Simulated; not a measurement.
Nb₆Co₁₆Ge₇:
```cif
data_Co16Ge7Nb6
_chemical_formula_sum 'Nb6 Co16 Ge7'
_space_group_name_H-M_alt 'P 1'
_space_group_IT_number 1
_cell_length_a 7.99491
_cell_length_b 7.99491
_cell_length_c 7.99491
_cell_angle_alpha 60.000
_cell_angle_beta 60.000
_cell_angle_gamma 60.000
loop_
_space_group_symop_operation_xyz
  'x, y, z'
loop_
_atom_site_label
_atom_site_type_symbol
_atom_site_fract_x
_atom_site_fract_y
_atom_site_fract_z
_atom_site_occupancy
Nb1 Nb 0.70388 0.29612 0.29612 1
Nb2 Nb 0.29612 0.70388 0.70388 1
Nb3 Nb 0.29612 0.70388 0.29612 1
Nb4 Nb 0.70388 0.29612 0.70388 1
Nb5 Nb 0.29612 0.29612 0.70388 1
Nb6 Nb 0.70388 0.70388 0.29612 1
Co1 Co 0.11969 0.11969 0.64094 1
Co2 Co 0.88031 0.88031 0.35906 1
Co3 Co 0.88031 0.35906 0.88031 1
Co4 Co 0.11969 0.64094 0.11969 1
Co5 Co 0.11969 0.11969 0.11969 1
Co6 Co 0.88031 0.88031 0.88031 1
Co7 Co 0.35906 0.88031 0.88031 1
Co8 Co 0.64094 0.11969 0.11969 1
Co9 Co 0.66742 0.99773 0.66742 1
Co10 Co 0.33258 0.00227 0.33258 1
Co11 Co 0.33258 0.33258 0.33258 1
Co12 Co 0.66742 0.66742 0.66742 1
Co13 Co 0.99773 0.66742 0.66742 1
Co14 Co 0.00227 0.33258 0.33258 1
Co15 Co 0.33258 0.33258 0.00227 1
Co16 Co 0.66742 0.66742 0.99773 1
Ge1 Ge 0.00000 0.50000 0.00000 1
Ge2 Ge 0.50000 0.00000 0.00000 1
Ge3 Ge 0.50000 0.00000 0.50000 1
Ge4 Ge 0.00000 0.50000 0.50000 1
Ge5 Ge 0.00000 0.00000 0.50000 1
Ge6 Ge 0.50000 0.50000 0.00000 1
Ge7 Ge 0.00000 0.00000 0.00000 1
```
The run is spin-polarised; directions of the spins, atom by atom: 0 0 0 0 0 0 ↓ ↓ ↓ ↓ ↓ ↓ ↓ ↓ ↓ ↓ ↓ ↓ ↓ ↓ ↓ ↓ 0 0 0 0 0 0 0.

This is the r²SCAN-relaxed structure.

All from r²SCAN in a plane-wave PAW code, unless another level is named. Give the electronic character.

metallic (no gap).

Next, the formation energy from the elements (no fitted shifts)?

-0.19 eV/atom.

Predict the density of states at the Fermi level.

0.49 states/eV per atom (mean over ±0.08 eV).

Space group Fm-3m. The workflow started from a Materials Project entry (that database holds measured and hypothetical structures alike); the Crystallography Open Database copy checked does not list it. Whether it is the stable phase at ambient conditions was not checked. The cell was relaxed with r²SCAN under the symmetry of its start; whether a distortion lowers the energy is not shown. The final state is ferromagnetic, chosen from 2 collinear starts compared on coarse meshes (ties went to the first, and starts can fall back to one state), not a proven ground state. Other orbital occupations within this spin state were not tried. The references are the lowest solids computed at this level, not always the standard phases. Spin–orbit coupling is left out wherever it is not named.

Potentials: the later of the program's two PAW sets.
